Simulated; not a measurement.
A decomposition energy, worked out: CrB2W

Theory: DFT PBE, scalar-relativistic, plane waves, PAW. Settings: cutoff 420 eV, Γ-centred meshes spaced at most about 0.3 Å⁻¹, and about 0.25 Å⁻¹ or finer for metals (2π included), Gaussian smearing. No spin polarisation.

Formation energies are uncorrected and refer to the elements' standard structures at the same level.

These are static total energies at zero pressure. These runs have no spin–orbit coupling, which can matter for W.

A trial structure of CrB2W (reached from: random cell; relaxed: space group P-3m1 (No. 164), a = 2.859 Å, c = 5.929 Å) has a formation energy of 0.116 eV/atom. At its composition the lowest mixture among the elements and 14 reference phases computed alike (others may be missing) consists of these:

```tsv
phase	source	ΔE_f (eV/atom)
CrB (I4_1/amd)	Materials Project	-0.536
BW (I4_1/amd)	COD	-0.373
```

Question: Write the balanced decomposition and find its energy per atom, per formula unit and per mole of formula units.

Answer: Balancing Cr, B and W gives CrB2W → CrB + BW. The left side holds 4 atoms, and the products take 2/4 (CrB) and 2/4 (BW) of them. The mixture therefore lies at 2/4 × (-0.536) + 2/4 × (-0.373) = -0.455 eV/atom. The reaction energy is -0.455 − (0.116) = -0.571 eV/atom. Times 4 atoms that is -2.284 eV per CrB2W, and times 96.485 it is -220 kJ per mole of CrB2W. Decomposition is downhill, so the trial structure is unstable against this mixture.
